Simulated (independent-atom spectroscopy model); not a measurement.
X-ray reflectivity of HfN / GaAs / La₂O₃ / SrTiO₃

Simulated: specular X-ray reflectivity by Parratt recursion with Névot-Croce roughness and Henke factors; no beam divergence or background; θ is the grazing angle of incidence, not 2θ. Photon energy 10000 eV; layers from the top.

```csv
layer,density (g/cm³),thickness (nm),roughness of its top (nm)
HfN,13.7,2.97,0.98
GaAs,4.59,7.71,0.34
La₂O₃,5.63,5.39,0.21
SrTiO₃,5.12,substrate,0.67
```

(θ (°), log₁₀ R): (0.100, -0.04), (0.150, -0.07), (0.200, -0.11), (0.250, -0.35), (0.300, -0.76), (0.350, -0.84), (0.400, -0.95), (0.450, -1.15), (0.500, -1.41), (0.550, -1.63), (0.600, -1.76), (0.650, -1.87), (0.700, -2.03), (0.750, -2.23), (0.800, -2.46), (0.850, -2.72), (0.900, -3.01), (0.950, -3.29), (1.000, -3.48), (1.050, -3.58), (1.100, -3.66), (1.150, -3.76), (1.200, -3.88), (1.250, -4.03), (1.300, -4.19), (1.350, -4.36), (1.400, -4.47), (1.450, -4.50), (1.500, -4.46), (1.550, -4.40), (1.600, -4.37), (1.650, -4.41), (1.700, -4.52), (1.750, -4.71), (1.800, -4.94), (1.850, -5.14), (1.900, -5.19), (1.950, -5.13), (2.000, -5.07), (2.050, -5.05), (2.100, -5.09), (2.150, -5.20), (2.200, -5.38), (2.250, -5.62), (2.300, -5.87), (2.350, -5.97), (2.400, -5.87), (2.450, -5.75), (2.500, -5.69), (2.550, -5.71)

The reflectivity stays below one half from 0.25° on. Away from its ends the grid shows 3 minima deeper than 0.02 in log₁₀ R, and log₁₀ R is -5.7 at 2.55°.
